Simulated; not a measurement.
# Formation energy of RaGe3 (AuCu3-type structure)

The computed numbers are results of PBEsol, scalar-relativistic (no spin polarisation) in a plane-wave PAW code at 600 eV, 8×8×8 k-mesh, Gaussian smearing of 0.05 eV. The datasets are the program's generated set soft_2.

This is a trial structure made by placing the elements on a prototype's sites, so it needn't be the stable form.

The structure is cubic, space group Pm-3m (No. 221). Conventional cell: a = 4.660 Å, b = 4.660 Å, c = 4.660 Å, α = 90.00°, β = 90.00°, γ = 90.00°. Around Ra (site symmetry m-3m) lie 12 Ge at 3.30 Å. Around Ge (site symmetry 4/mmm) lie 4 Ra at 3.30 Å and 8 Ge at 3.30 Å. (Shells end 15 % past the nearest neighbour.)

The elements were computed in their standard states with the same datasets, cutoff and functional (metals past bismuth relaxed, though not below 94.5 % of their measured volumes, the rest of the way estimated from pressure and bulk modulus). Absolute energies hang on the potentials; compare differences alone.

Energy of the relaxed cell (4 atoms, smearing extrapolated to zero): -27945.582 eV. Elements, in eV/atom: Ra -15185.392, Ge -4253.498.

Problem. What is the formation energy?

Solution. [-27945.582 − (1 × -15185.392 + 3 × -4253.498)] / 4 = 0.08 eV/atom, or 7 kJ per mole of atoms.

The value is for 0 K, without zero-point energy. A positive value means that this structure is unstable even against the elements at this level.

These numbers lack spin–orbit coupling.

Time and hardware: 5 of the runs behind this (PBEsol single point; inputs of 4 atoms) needed 7.3 to 30 s of wall time each (median 7.7 s), on 4 threads (processor not recorded). The program was a development build.
